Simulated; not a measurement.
CoGe2 in space group Cmce (No. 64; Co on 8d, Ge on 8f, Ge on 8e), plane-wave PAW r²SCAN, all energies at zero smearing, with the estimated change up to a 700 eV cutoff added, with one set of potentials and settings (totals compare only within such a set). Cell of 12 atoms (4 Co, 8 Ge): -54949.609 eV.

```csv
element,reference phase,E (eV/atom)
Co,"Fm-3m, 1 atoms in the cell, spin-polarised",-5131.5584
Ge,"Fd-3m, 2 atoms in the cell",-4302.9041
```

Formation energy per atom, worked out: (-54949.609 − 4×(-5131.5584) − 8×(-4302.9041))/12 = -0.012 eV/atom (-1 kJ per mol of atoms), at 0 K, without zero-point energy or fitted corrections.

The first step of the workflow began from a Materials Project structure, measured or hypothetical; the Crystallography Open Database copy checked does not list it. Its standing as an ambient phase is unchecked. Symmetry was held in the r²SCAN relaxation; whether a distortion lowers the energy is not shown. The run is not spin-polarised. The references are the lowest solids computed at this level, not always the standard phases.

Potentials: the later of the program's two PAW sets.
